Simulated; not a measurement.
With PBEsol in a plane-wave PAW code, Ti in the hexagonal phase (P6/mmm; Ti on 1a, Ti on 2d) relaxes to a = 4.514 Å, c = 2.799 Å.

Electronic character: metallic (no gap).

The bulk modulus is 120 GPa. The relaxed-ion elastic constants in GPa are C11 = 204, C12 = 90.6, C13 = 57.9, C33 = 257, C44 = 54.2. The elastic constants imply a Debye temperature near 467 K. The highest mode at Γ lies at 222 cm⁻¹.

This is a known high-pressure phase of the composition, computed here at zero pressure and temperature. The cell was relaxed with PBEsol under the symmetry of its start; of distortions, only those at the zone centre were tested. The run is not spin-polarised. As this level gives no gap, shear constants depend on the k-mesh and smearing (Fermi–Dirac, 0.1 eV here). As this level gives no gap, phonon frequencies hold no LO–TO term and depend on the k-mesh and smearing (Fermi–Dirac, 0.1 eV here). Axis ratios of metals converge slowly with the k-mesh, so a and c are less sure than the volume.

Potentials: the earlier of the program's two PAW sets. The files were generated under PBE; for other functionals the program regenerates the frozen cores, and for LDA and PBEsol the local potential too.
